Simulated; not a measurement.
Input file for the program:

Input:
```yaml
crystal:
  lattice:
    - [-2.017255, 2.017255, 4.9295]
    - [2.017255, -2.017255, 4.9295]
    - [2.017255, 2.017255, -4.9295]
  atoms:
    - { symbol: Ca, position: [0.0, 0.0, 0.0] }
    - { symbol: Si, position: [0.62015, 0.62015, 0.0] }
    - { symbol: Si, position: [0.37985, 0.37985, 0.0] }
    - { symbol: Cu, position: [0.75, 0.25, 0.5] }
    - { symbol: Cu, position: [0.25, 0.75, 0.5] }
kpoints:
  mp_grid: { grid: [14, 14, 14] }
hamiltonian:
  xc: r2scan
  pseudopotentials: { kind: paw }
scf:
  occupations: { method: gaussian, width: 0.05 }
relax:
  f_tol: 0.01
  max_steps: 60
  cell: { stress_tol: 0.015 }
output: { eigenvalues: true }
```

Output (shortened):

```
Pseudopotential: Ca, paw, valence charge 10
Pseudopotential: Si, paw, valence charge 4
Pseudopotential: Cu, paw, valence charge 19
Functional definition: r2SCAN
Crystal: 5 atoms, lattice volume = 80.239 Å³
Basis set: ecut = 500 eV, 2065 PW (Γ), exchange–correlation on 180×180×180 points (64 copies of the dense FFT grid, shifted against one another)
Bands: 34, of which v1, the nominal top of the filled ones, is band 28 counted from 1 (27 counted from 0)
Symmetry: 16 space group operations
Space group: I4/mmm (ITA 139), of the structure as read, at distance tolerance 4.3e-5 Å
k-points: 244 of 2744
SCF iter   1: F=—  HF=-16364.442876 eV  |F-HF|=—  |Δ(HF+E_count)|=         —  Δρ=2.87e-2  dr2=5.16e-1  dr2_τ=1.55e-2  ethr=1.77e-3  ⟨swp⟩=7.5  Hψ=38522  notcnv=0  defer=40
preconditioner: auto → Kerker (q_TF=auto, 2.570 Å⁻¹)
SCF iter   2: F=—  HF=-16364.510873 eV  |F-HF|=—  |Δ(HF+E_count)|=   6.80e-2  Δρ=2.01e-2  dr2=1.60e-1  dr2_τ=2.70e-3  ethr=9.22e-4  ⟨swp⟩=2.1  Hψ=14690  notcnv=0  defer=366
SCF iter   3: F=—  HF=-16364.455807 eV  |F-HF|=—  |Δ(HF+E_count)|=   5.51e-2  Δρ=6.20e-3  dr2=4.67e-2  dr2_τ=1.10e-4  ethr=2.85e-4  ⟨swp⟩=2.1  Hψ=13007  notcnv=0  defer=366
SCF iter   4: F=—  HF=-16364.446374 eV  |F-HF|=—  |Δ(HF+E_count)|=   9.43e-3  Δρ=1.63e-3  dr2=3.31e-3  dr2_τ=6.25e-5  ethr=8.35e-5  ⟨swp⟩=2.0  Hψ=11363  notcnv=0  defer=358
SCF iter   5: F=—  HF=-16364.446865 eV  |F-HF|=—  |Δ(HF+E_count)|=   4.91e-4  Δρ=7.17e-4  dr2=1.14e-3  dr2_τ=1.00e-5  ethr=5.91e-6  ⟨swp⟩=2.0  Hψ=10912  notcnv=0  defer=358
SCF iter   6: F=—  HF=-16364.446688 eV  |F-HF|=—  |Δ(HF+E_count)|=   1.76e-4  Δρ=4.32e-4  dr2=2.11e-4  dr2_τ=1.27e-6  ethr=2.03e-6  ⟨swp⟩=2.8  Hψ=12191  notcnv=0  defer=358
SCF iter   7: F=—  HF=-16364.446677 eV  |F-HF|=—  |Δ(HF+E_count)|=   1.19e-5  Δρ=5.48e-5  dr2=3.90e-6  dr2_τ=1.10e-7  ethr=3.77e-7  ⟨swp⟩=2.3  Hψ=10989  notcnv=0  defer=358
SCF iter   8: F=—  HF=-16364.446723 eV  |F-HF|=—  |Δ(HF+E_count)|=   4.62e-5  Δρ=1.35e-5  dr2=1.36e-7  dr2_τ=3.40e-9  ethr=6.96e-9  ⟨swp⟩=2.0  Hψ=12546  notcnv=0  defer=358
SCF iter   9: F=-16364.446723 eV  HF=-16364.446723 eV  |F-HF|=6.09e-10  |Δ(HF+E_count)|=   2.17e-8  Δρ=1.80e-6  dr2=2.05e-9  dr2_τ=6.27e-11  ethr=1.79e-10  ⟨swp⟩=9.3  Hψ=38353  notcnv=0
SCF 1 converged in 9 iterations: F = -16364.446723 eV  dr2 = 2.05e-9
relax step   1: F+E_penalty+E_count = -16364.44672277 eV  Δ(F+E_penalty+E_count) = +0.000e0 eV  max|allowed force component| = 2.282e-2 eV/Å  Δτ_max = 0.0000 Å  P = +0.002 GPa  Ω = 80.239 Å³  (9 SCF iters, dr2 threshold 1.00e-7 eV, accepted)
Crystal: 5 atoms, lattice volume = 80.254 Å³
iter 1 solved again at ethr=1.94e-8 eV; its pass at ethr=3.10e-3 eV (dr2=1.09e-5 eV) is discarded
SCF iter   1: F=—  HF=-16364.446743 eV  |F-HF|=—  |Δ(HF+E_count)|=         —  Δρ=7.87e-5  dr2=1.06e-5  dr2_τ=2.81e-6  ethr=1.94e-8  ⟨swp⟩=2.0  Hψ=36891  notcnv=0
preconditioner: auto → Kerker (q_TF=auto, 2.569 Å⁻¹)
SCF iter   2: F=—  HF=-16364.446746 eV  |F-HF|=—  |Δ(HF+E_count)|=   3.47e-6  Δρ=7.24e-5  dr2=3.81e-6  dr2_τ=1.70e-8  ethr=1.88e-8  ⟨swp⟩=2.0  Hψ=11321  notcnv=0
SCF iter   3: F=—  HF=-16364.446746 eV  |F-HF|=—  |Δ(HF+E_count)|=   5.81e-7  Δρ=4.19e-5  dr2=3.19e-6  dr2_τ=1.44e-8  ethr=6.80e-9  ⟨swp⟩=2.0  Hψ=11677  notcnv=0
SCF iter   4: F=—  HF=-16364.446745 eV  |F-HF|=—  |Δ(HF+E_count)|=   5.64e-7  Δρ=1.38e-5  dr2=1.05e-7  dr2_τ=2.35e-9  ethr=5.70e-9  ⟨swp⟩=2.0  Hψ=11717  notcnv=0
SCF iter   5: F=—  HF=-16364.446745 eV  |F-HF|=—  |Δ(HF+E_count)|=   1.54e-8  Δρ=6.04e-6  dr2=3.81e-8  dr2_τ=4.18e-10  ethr=5.81e-11  ⟨swp⟩=4.0  Hψ=27021  notcnv=0
SCF iter   6: F=-16364.446745 eV  HF=-16364.446745 eV  |F-HF|=1.43e-9  |Δ(HF+E_count)|=   6.20e-9  Δρ=1.81e-6  dr2=4.46e-9  dr2_τ=3.96e-11  ethr=5.81e-11  ⟨swp⟩=4.0  Hψ=26560  notcnv=0
SCF 2 converged in 6 iterations: F = -16364.446745 eV  dr2 = 4.46e-9
relax step   2: F+E_penalty+E_count = -16364.44674515 eV  Δ(F+E_penalty+E_count) = -2.238e-5 eV  max|allowed force component| = 1.264e-2 eV/Å  Δτ_max = 0.0008 Å  P = -0.013 GPa  Ω = 80.254 Å³  energy of the carried Pulay correction = -4.170e-6 eV  (6 SCF …
Crystal: 5 atoms, lattice volume = 80.240 Å³
iter 1 solved again at ethr=1.96e-8 eV; its pass at ethr=3.10e-3 eV (dr2=1.10e-5 eV) is discarded
SCF iter   1: F=—  HF=-16364.446706 eV  |F-HF|=—  |Δ(HF+E_count)|=         —  Δρ=1.27e-4  dr2=1.06e-5  dr2_τ=3.90e-6  ethr=1.96e-8  ⟨swp⟩=2.0  Hψ=38602  notcnv=0
preconditioner: auto → Kerker (q_TF=auto, 2.570 Å⁻¹)
SCF iter   2: F=—  HF=-16364.446711 eV  |F-HF|=—  |Δ(HF+E_count)|=   5.29e-6  Δρ=8.85e-5  dr2=6.43e-6  dr2_τ=7.09e-8  ethr=1.89e-8  ⟨swp⟩=2.0  Hψ=14625  notcnv=0
SCF iter   3: F=—  HF=-16364.446761 eV  |F-HF|=—  |Δ(HF+E_count)|=   5.00e-5  Δρ=4.23e-5  dr2=1.98e-6  dr2_τ=9.66e-9  ethr=1.15e-8  ⟨swp⟩=2.0  Hψ=11301  notcnv=0
SCF iter   4: F=—  HF=-16364.446761 eV  |F-HF|=—  |Δ(HF+E_count)|=   3.58e-7  Δρ=1.17e-5  dr2=3.20e-7  dr2_τ=1.68e-9  ethr=3.54e-9  ⟨swp⟩=2.0  Hψ=11691  notcnv=0
SCF iter   5: F=—  HF=-16364.446761 eV  |F-HF|=—  |Δ(HF+E_count)|=   4.15e-8  Δρ=5.94e-6  dr2=4.55e-8  dr2_τ=2.46e-10  ethr=5.72e-10  ⟨swp⟩=2.0  Hψ=11944  notcnv=0
SCF iter   6: F=-16364.446761 eV  HF=-16364.446761 eV  |F-HF|=6.44e-10  |Δ(HF+E_count)|=   3.43e-9  Δρ=2.67e-6  dr2=4.81e-9  dr2_τ=2.57e-11  ethr=1.78e-11  ⟨swp⟩=3.0  Hψ=28756  notcnv=0
SCF 3 converged in 6 iterations: F = -16364.446761 eV  dr2 = 4.81e-9
relax step   3: F+E_penalty+E_count = -16364.44676057 eV  Δ(F+E_penalty+E_count) = -1.542e-5 eV  max|allowed force component| = 6.510e-4 eV/Å  Δτ_max = 0.0010 Å  P = +0.011 GPa  Ω = 80.240 Å³  energy of the carried Pulay correction = -4.487e-7 eV  (6 SCF …
Crystal: 5 atoms, lattice volume = 80.240 Å³
iter 1 solved again at ethr=4.26e-7 eV; its pass at ethr=3.10e-3 eV (dr2=2.39e-4 eV) is discarded
SCF iter   1: F=—  HF=-16364.446706 eV  |F-HF|=—  |Δ(HF+E_count)|=         —  Δρ=2.76e-6  dr2=4.99e-9  dr2_τ=2.36e-10  ethr=4.26e-7  ⟨swp⟩=3.0  Hψ=59000  notcnv=0
preconditioner: auto → Kerker (q_TF=auto, 2.570 Å⁻¹)
SCF iter   2: F=—  HF=-16364.446760 eV  |F-HF|=—  |Δ(HF+E_count)|=   5.43e-5  Δρ=1.11e-6  dr2=2.20e-9  dr2_τ=5.15e-11  ethr=8.90e-12  ⟨swp⟩=3.0  Hψ=18505  notcnv=0
SCF iter   3: F=—  HF=-16364.446760 eV  |F-HF|=—  |Δ(HF+E_count)|=  3.31e-10  Δρ=2.16e-6  dr2=2.64e-9  dr2_τ=2.16e-11  ethr=3.92e-12  ⟨swp⟩=2.0  Hψ=11529  notcnv=0
SCF iter   4: F=—  HF=-16364.446760 eV  |F-HF|=—  |Δ(HF+E_count)|=  2.84e-10  Δρ=7.07e-7  dr2=2.79e-10  dr2_τ=1.15e-11  ethr=3.92e-12  ⟨swp⟩=2.0  Hψ=11642  notcnv=0
SCF iter   5: F=—  HF=-16364.446760 eV  |F-HF|=—  |Δ(HF+E_count)|=  8.37e-11  Δρ=5.83e-7  dr2=2.40e-10  dr2_τ=1.07e-12  ethr=1.00e-12  ⟨swp⟩=1.0  Hψ=8292  notcnv=0
SCF iter   6: F=—  HF=-16364.446760 eV  |F-HF|=—  |Δ(HF+E_count)|=  1.82e-11  Δρ=2.91e-8  dr2=1.09e-12  dr2_τ=8.25e-14  ethr=1.00e-12  ⟨swp⟩=5.0  Hψ=37731  notcnv=0
SCF iter   7: F=-16364.446760 eV  HF=-16364.446760 eV  |F-HF|=7.28e-12  |Δ(HF+E_count)|=  7.28e-12  Δρ=2.34e-8  dr2=3.50e-13  dr2_τ=6.41e-15  ethr=1.00e-12  ⟨swp⟩=4.4  Hψ=27937  notcnv=0
SCF 4 converged in 7 iterations: F = -16364.446760 eV  dr2 = 3.50e-13
relax step   4: F+E_penalty+E_count = -16364.44675992 eV  Δ(F+E_penalty+E_count) = +6.501e-7 eV  max|allowed force component| = 6.582e-4 eV/Å  Δτ_max = 0.0000 Å  P = +0.011 GPa  Ω = 80.240 Å³  stress off target by 1.11e-2 GPa  SCF on the basis re-selected at …
basis re-selected at this cell: Δ(F+E_penalty+E_count) = +6.501e-7 eV, ΔP =  0.000 GPa vs the last step
the relaxation is at rest under the 16 symmetry operations that the run kept from its start: a minimum is not shown …
SCF converged after 7 iterations
Free energy (F): -16364.446760 eV
Harris-Foulkes:  -16364.446760 eV  (|F-HF|=7.28e-12)
Internal energy: -16364.444817 eV  (E = F + TS)
E sigma→0 (E₀):  -16364.445789 eV
Entropy (-TS):   -0.001943 eV (-0.389 meV/atom)
Fermi energy:    11.124371 eV
--- Per-component energies (eV) ---
  E_band       = -1066.323577
  E_kinetic    = 960.883673
  E_local      = -12005.698998  (includes V_loc(G=0)·N_el)
  E_nonlocal   = 895.849851
  E_hartree    = 5316.482143
  E_xc         = -410.174632
  E_vxc        = -547.471849  (∫ρ·V_xc dr)
  E_paw        = -5252.692232  (= ΣΔE_a)
  E_vpaw       = -1036.961352  (= ΣTr[D̂ρ^β])
  E_aug_tail   = 0.000289  (compensation charges beyond the density's cutoff)
  E_vtau       = 34.110462  (kinetic-family band-sum trace: ∫τ·v_τ [+ j·A + Jᵃ·Aᵃ] dr)
  E_ewald      = -5868.119165
  E_core_change = -0.975747  (= ΣΔE_core)
  E_smearing   = -0.001943  (= −TS)
  E_closure    = 0.000000  (closes the sum)
  Σ components = -16364.446760   (vs F -16364.446760, Δ=0.00e0)
  [band-id]    e_kinetic+e_local+e_nonlocal+2·e_hartree+e_vxc+e_vpaw+e_augmentation_tail+e_vtau = -1066.323636   (vs E_band -1066.323577, Δ=-5.96e-5)
--- Forces (eV/Å), atoms counted from 1 ---
  atom   1  Ca     0.00000000     0.00000000     0.00000000
  atom   2  Si     0.00000000     0.00000000    -0.00065815
  atom   3  Si     0.00000000     0.00000000     0.00065815
  atom   4  Cu     0.00000000     0.00000000     0.00000000
  atom   5  Cu     0.00000000     0.00000000     0.00000000
  max |Σ_I F_I| component: 7.63e-17 eV/Å
--- Stress (GPa, compression-positive) ---
        0.011086       0.000000       0.000000
        0.000000       0.011086       0.000000
        0.000000       0.000000       0.010289
  P = ⅓ Tr σ = 0.0108 GPa (0.108 kbar)
--- Band table (eV; the first three rows and the last of 244) ---
  k-point 0: bands = ["-105.9486", "-105.9468", "-61.7748", "-61.7722", "-61.7544", "-61.7544", "-61.7401", "-61.7401", "-30.9246", "-11.1216", "-11.0870", "-11.0870", "-0.2108", "4.1489", "5.2282", "6.7588", "6.7588", "6.9281", "7.6464", "7.6886", "7.6886", …
  k-point 1: bands = ["-105.9486", "-105.9469", "-61.7748", "-61.7723", "-61.7545", "-61.7537", "-61.7409", "-61.7401", "-30.9243", "-11.1207", "-11.0914", "-11.0901", "-0.1242", "4.1376", "5.2901", "6.6892", "6.7818", "6.9688", "7.4630", "7.6565", "7.8294", …
  k-point 2: bands = ["-105.9484", "-105.9470", "-61.7746", "-61.7725", "-61.7547", "-61.7515", "-61.7431", "-61.7399", "-30.9232", "-11.1182", "-11.1032", "-11.0990", "0.1255", "4.1100", "5.4458", "6.5441", "6.8489", "7.0490", "7.3285", "7.4659", "7.8015", …
  k-point 243: bands = ["-105.9486", "-105.9468", "-61.7748", "-61.7722", "-61.7544", "-61.7544", "-61.7401", "-61.7401", "-30.9245", "-11.1324", "-11.0872", "-11.0872", "1.2079", "1.2650", "6.0651", "6.8431", "6.8431", "6.9413", "7.2384", "7.5669", "7.5669", …
--- Relaxed structure (3 steps of the walk, 3 accepted, 1 SCFs on fresh bases) ---
  F+E_penalty+E_count = -16364.44675992 eV   max|allowed force component| = 6.582e-4 eV/Å   (the final SCF, on the basis selected at the relaxed cell)
  cell:  # Å, volume = 80.2405 Å³
    - [-2.0176913760282216, 2.0176913760282216, 4.927471142156533]
    - [2.0176913760282216, -2.0176913760282216, 4.927471142156533]
    - [2.0176913760282216, 2.0176913760282216, -4.927471142156533]
  atoms:
    - { symbol: Ca, position: [0.0, 0.0, 0.0] }
    - { symbol: Si, position: [0.6203374725172159, 0.6203374725172159, 0.0] }
    - { symbol: Si, position: [0.37966252748278434, 0.37966252748278434, 0.0] }
    - { symbol: Cu, position: [0.75, 0.2500000000000001, 0.49999999999999994] }
    - { symbol: Cu, position: [0.2500000000000001, 0.75, 0.49999999999999994] }
```

Cost: roughly 2.6 core-minutes on shared cores.

The first step of the workflow began from a Materials Project structure, measured or hypothetical; the Crystallography Open Database files this formula in space group No. 139, but the cells were not matched. Whether it is the stable phase at ambient conditions was not checked. The cell was relaxed with r²SCAN under the symmetry of its start; whether a distortion lowers the energy is not shown. The run is not spin-polarised.

Potentials: the later of the program's two PAW sets.

The program is a plane-wave DFT code.
